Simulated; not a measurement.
Sliding energy of a bilayer for BN (h-BN type, space group P6_3/mmc)

A bilayer cut from bulk BN (h-BN type, space group P6_3/mmc), in the bulk's stacking and in-plane cell, with 15 Å of vacuum. The upper layer (atoms 3 to 4) slides over the lower.

```
CELL_PARAMETERS angstrom
      2.50643     0.00000     0.00000
      1.25322     2.17063     0.00000
      0.00000     0.00000    18.30692
ATOMIC_POSITIONS crystal
  B  0.66667 0.66667 0.40817
  N  0.33333 0.33333 0.40808
  B  0.33333 0.33333 0.59183
  N  0.66667 0.66667 0.59192
```

In-plane vectors a = (2.506, 0.000) Å, b = (1.253, 2.171) Å, area 5.44 Å². The shift is s times the vector a + b (length 4.341 Å), so s = 1 restores the start. Atoms relax along the normal only. γ = [E(shift) − E(0)] / area.

All values below come from PBE-D3(BJ) (plane waves to 420 eV, PAW, scalar-relativistic). k mesh 15×15×1 (Γ-centred), Fermi-Dirac smearing 0.05 eV. Energies are extrapolated to zero smearing. Forces were relaxed to 0.02 eV/Å only, which leaves the soft interlayer gap uncertain by some hundredths of an Å. BN was relaxed with its symmetry unable to fall. The zero of γ is zero shift.

| shift (Å) | γ (mJ/m²) | gap between the layers (Å) |
|---|---|---|
| 0.000 | 0.0 | 3.36 |
| 0.362 | 5.4 | 3.37 |
| 0.724 | 11.9 | 3.39 |
| 1.085 | 11.6 | 3.38 |
| 1.447 | 8.8 | 3.37 |
| 1.809 | 15.0 | 3.39 |
| 2.171 | 31.5 | 3.49 |
| 2.532 | 47.4 | 3.53 |
| 2.894 | 53.2 | 3.57 |
| 3.256 | 47.1 | 3.53 |
| 3.618 | 29.1 | 3.48 |
| 3.980 | 8.6 | 3.38 |

Read from the data:

The highest computed γ on the line comes out as 53.2 mJ/m² and the γ at the local minimum along the line, s = 0.333 comes out as 8.8 mJ/m². The lower barrier from zero shift into that minimum (unstable fault energy, highest computed point) comes out as 11.9 mJ/m². The steepest slope dγ/d(shift) before the first maximum (spline) is 0.23 GPa and the rise of the interlayer gap from the lowest to the highest point is 0.2 Å. Position of the highest point: s = 0.667. Local minima between the ends: s = 0.333. Stacking at the highest point: N above N. Stacking at the lowest point: s = 0.000, B above N, N above B.

(The slope of γ gives the shear force per area between the displaced halves; near zero shift its curvature is an elastic stiffness.)
